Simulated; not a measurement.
WS:
```cif
data_SW
_chemical_formula_sum 'W1 S1'
_space_group_name_H-M_alt 'P-6m2'
_space_group_IT_number 187
_space_group_name_Hall 'P -6 2'
_cell_length_a 3.11331
_cell_length_b 3.11331
_cell_length_c 3.46006
_cell_angle_alpha 90.000
_cell_angle_beta 90.000
_cell_angle_gamma 120.000
loop_
_atom_site_label
_atom_site_type_symbol
_atom_site_symmetry_multiplicity
_atom_site_Wyckoff_symbol
_atom_site_fract_x
_atom_site_fract_y
_atom_site_fract_z
_atom_site_occupancy
W1 W 1 a 0.00000 0.00000 0.00000 1
S1 S 1 d 0.33333 0.66667 0.50000 1
```

Relaxed with PBE.

Q: Which orbitals make up the states near the Fermi level in DFT-PBE with PAW potentials?

A: Within 0.5 eV of the Fermi level: W 5d 77 %, S 3p 10 %, outside the projected shells 5 %. Projections are on Löwdin-orthogonalised atomic valence shells; empty p or d shells of many metals are not among them.

Q: Tabulate the density of states.

A: States/eV per cell of 2 atoms, in 0.25 eV bins, energy from the Fermi level.

```csv
E (eV),total,W 5d,S 3p,W 6s
-7.85,0.61,0.15,0.37,0.04
-7.60,1.06,0.28,0.69,0.04
-7.35,1.19,0.31,0.79,0.04
-7.10,1.42,0.38,0.96,0.03
-6.85,2.00,0.66,1.26,0.03
-6.60,1.42,0.46,0.89,0.02
-6.35,1.00,0.27,0.68,0.02
-6.10,1.06,0.27,0.74,0.01
-5.85,1.12,0.34,0.74,0.01
-5.60,1.08,0.36,0.68,0.01
-5.35,0.96,0.33,0.60,0.00
-5.10,0.89,0.31,0.56,0.00
-4.85,0.86,0.31,0.52,0.00
-4.60,0.92,0.38,0.51,0.01
-4.35,1.13,0.53,0.55,0.02
-4.10,0.92,0.40,0.49,0.01
-3.85,0.61,0.33,0.25,0.01
-3.60,0.72,0.48,0.18,0.02
-3.35,1.36,1.03,0.16,0.10
-3.10,2.13,1.65,0.18,0.18
-2.85,1.54,1.18,0.14,0.11
-2.60,1.07,0.90,0.05,0.04
-2.35,0.37,0.33,0.01,0.01
-2.10,0.07,0.07,0.00,0.00
-1.85,0.17,0.15,0.01,0.00
-1.60,0.42,0.37,0.02,0.00
-1.35,0.76,0.66,0.05,0.00
-1.10,0.98,0.84,0.08,0.01
-0.85,1.20,1.02,0.11,0.01
-0.60,1.37,1.14,0.13,0.01
-0.35,1.47,1.16,0.16,0.03
-0.10,1.90,1.42,0.21,0.07
0.15,1.66,1.24,0.18,0.06
0.40,1.44,1.11,0.12,0.07
0.65,1.34,1.02,0.10,0.08
0.90,1.10,0.82,0.10,0.04
1.15,1.63,1.11,0.21,0.05
1.40,2.27,1.50,0.33,0.08
1.65,2.78,1.86,0.47,0.07
1.90,2.16,1.47,0.35,0.05
2.15,1.65,1.13,0.32,0.05
2.40,1.45,0.98,0.28,0.07
2.65,1.05,0.65,0.23,0.08
2.90,0.82,0.50,0.20,0.06
3.15,1.12,0.65,0.24,0.14
3.40,1.32,0.72,0.28,0.21
3.65,0.89,0.44,0.22,0.14
3.90,0.80,0.36,0.21,0.12
4.15,1.03,0.40,0.25,0.19
4.40,1.25,0.42,0.30,0.24
4.65,1.01,0.23,0.20,0.26
```

The start of the workflow was typed in or built on a structure type; neither database checked (COD, Materials Project) lists it. Whether it is the stable phase at ambient conditions was not checked. The PBE relaxation kept the symmetry of its start; its stability against distortions is not shown here. The workflow began spin-polarised and lost its moments. Its formation energy is positive at this level, so the cell may be metastable or incomplete. Spin–orbit coupling is left out wherever it is not named.

Potentials: the earlier of the program's two PAW sets.
